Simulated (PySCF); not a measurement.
**Data sheet of ClZn (SMILES [Cl][Zn], multiplicity 2)**

| quantity | value | level | conditions |
|---|---|---|---|
| dipole moment | 2.92 D | CAM-B3LYP/def2-TZVPD, PySCF | [1] |
| dipole moment | 2.62 D | PBE/def2-TZVPD, PySCF | [2] |
| dipole moment | 2.90 D | PBE0/def2-TZVPD, PySCF | [2] |
| dipole moment | 3.00 D | ωB97X/def2-TZVPD, PySCF | [2] |
| mean static polarisability | 47.2 bohr³ | CAM-B3LYP/def2-TZVPD, PySCF | [1] |
| mean static polarisability | 49.2 bohr³ | PBE/def2-TZVPD, PySCF | [2] |
| mean static polarisability | 48.5 bohr³ | PBE0/def2-TZVPD, PySCF | [2] |
| mean static polarisability | 48.0 bohr³ | ωB97X/def2-TZVPD, PySCF | [2] |

[1] gas phase, geometry PBE0-D3(BJ)/def2-TZVP. [2] gas phase, geometry PBE-D3(BJ)/def2-TZVP.

Read each number with its level of theory.
